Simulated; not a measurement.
The start is a database structure of ScF3 (Materials Project). Cell shape, volume and atoms are optimised at zero target pressure with PBEsol (plane waves to 420 eV, PAW, scalar-relativistic). The first steps use a coarse 6×6×6 k-mesh.

Initial structure:
```
CELL_PARAMETERS angstrom
      2.85684     1.64940     2.33115
     -2.85684     1.64940     2.33115
      0.00000    -3.29879     2.33115
ATOMIC_POSITIONS crystal
  Sc 0.00000 0.00000 0.00000
  F  0.50000 0.00193 0.99807
  F  0.99807 0.50000 0.00193
  F  0.00193 0.99807 0.50000
```

Question: Which atoms feel the largest initial force, and how large is it?

Answer: 0.01 eV/Å, on F2, F3, F4 (atoms numbered as listed).

Question: What symmetry does the relaxed structure have?

Answer: The space group goes from R32 (No. 155) to Pm-3m (No. 221); the end is ReO3 type, with 4 atoms in the primitive cell.

Question: How much energy is released per atom?

Answer: 0.001 eV/atom.

Question: How does the volume change?

Answer: -1.4 %, from 16.48 to 16.25 Å³/atom.

Question: How do the shortest distances between atoms change?

Answer: The closest pairs of elements (up to four, under 3.6 Å), start → end: F–Sc 2.02 → 2.01 Å; F–F 2.84 → 2.84 Å.

Question: Is the relaxed structure metallic? Give its gap.

Answer: 6.26 eV, indirect (valence top at R, conduction bottom at Γ) (no spin-orbit coupling).

Question: Put the symmetry, structure type and volume given above together: what is the relaxed structure in full?

Answer: 
Space group Pm-3m (No. 221); a = 4.0205 Å, b = 4.0205 Å, c = 4.0205 Å, α = 90.00°, β = 90.00°, γ = 90.00°

```csv
atom,site,symmetry,x,y,z
Sc,1a,m-3m,0.0000,0.0000,0.0000
F,3d,4/mm.m,0.0000,0.0000,0.5000
```

Final values are on a 8×8×8 k-mesh of the relaxed cell. No spin polarisation in the result.

The run could not lose the symmetry of its start; a randomly shaken copy of 4 atoms returns to this structure.
